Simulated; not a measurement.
Question: Each is relaxed and computed with plane-wave PAW PBEsol. Which is the only metal?
(A) SiGe, R-3m (Ge on 3a, Si on 3b)
(B) CdSiN2, R-3m (Cd on 3a, Si on 3b, N on 6c)
(C) SiO2, P4_2/nmc (Si on 2a, O on 4d)
(D) SiGeC2, P-4m2 (Si on 1a, C on 2g, Ge on 1c)

Answer: A, SiGe, R-3m (Ge on 3a, Si on 3b). SiGe: metal; SiGeC2: gap 1.38 eV (indirect); CdSiN2: gap 1.26 eV (indirect); SiO2: gap 5.04 eV (indirect). Constructed cells (a structure type filled with these elements, in neither database checked): SiGe, R-3m (Ge on 3a, Si on 3b); SiO2, P4_2/nmc (Si on 2a, O on 4d). Typed or built starts, not in the databases checked: SiGeC2, P-4m2 (Si on 1a, C on 2g, Ge on 1c); CdSiN2, R-3m (Cd on 3a, Si on 3b, N on 6c). Not the usual ambient phase: SiO2, P4_2/nmc (Si on 2a, O on 4d). Unstable at this level: SiGe, R-3m (Ge on 3a, Si on 3b). All cells were relaxed under the symmetry of their starts (and spin orders); stability against distortions was not tested throughout. Spin–orbit coupling is left out wherever it is not named.

Potentials: the earlier of the program's two PAW sets. The files were generated under PBE; for other functionals the program regenerates the frozen cores, and for LDA and PBEsol the local potential too.
